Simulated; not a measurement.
MgSe (rock salt), scan of one atom of the cell

Relaxed MgSe (rock salt):

```yaml
crystal:
  lattice:
    - [0.00000, 2.75415, 2.75415]
    - [2.75415, 0.00000, 2.75415]
    - [2.75415, 2.75415, 0.00000]
  atoms:
    - { symbol: Se, position: [0.00000, 0.00000, 0.00000] }
    - { symbol: Mg, position: [0.50000, 0.50000, 0.50000] }
```

In each cell atom 2 (Mg, nearest neighbour Se at 2.754 Å; its periodic images, 3.9 Å or more away, move with it) moves by s·(1.000, 0.000, 0.000) (along Cartesian x), the rest being held.

All values below come from PBE (plane waves to 420 eV, PAW, scalar-relativistic). k mesh 8×8×8 (Γ-centred), Fermi-Dirac smearing 0.05 eV. Energies are smeared free energies. Compression counts positive. F∥ is the force on the atom along that direction. MgSe was relaxed with its symmetry unable to fall. The PAW data are the program's earlier set. The zero of ΔE is the undisplaced structure.

```tsv
s (Å)	ΔE (meV/cell)	F∥ (eV/Å)	P (GPa)
-0.550	628	3.529	8.9
-0.440	325	2.084	5.3
-0.330	150	1.159	2.8
-0.220	57	0.589	1.2
-0.110	13	0.241	0.3
0.000	0	0.000	0.0
0.110	13	-0.241	0.3
0.220	57	-0.589	1.2
0.330	150	-1.159	2.8
0.440	325	-2.084	5.3
0.550	628	-3.529	8.9
```

Derived quantities:

| Property | Value |
|---|---|
| Energy at s = 0.550 Å | 628 meV/cell |
| Force along the line at s = -0.550 Å | 3.53 eV/Å |
| Symmetry of the curve | even: the same for both signs |
| Shape of the curve | a single well with its minimum at or next to zero displacement |
| Force constant k = d²E/ds² at s = 0 (finite differences) | 2.03 eV/Å² |
| Harmonic estimate at the end of the scan | ½ks² = 306 meV/cell against the computed 628 meV/cell, so the well is stiffer than harmonic there |
| Zone-centre optical wavenumber from k (transverse: no LO-TO term) | 172 cm⁻¹ |

The 11 points together took very roughly 30 core-seconds.

(For displaced atoms, the force is minus the slope of the energy, and its curvature is a force constant, which sets phonon frequencies.)
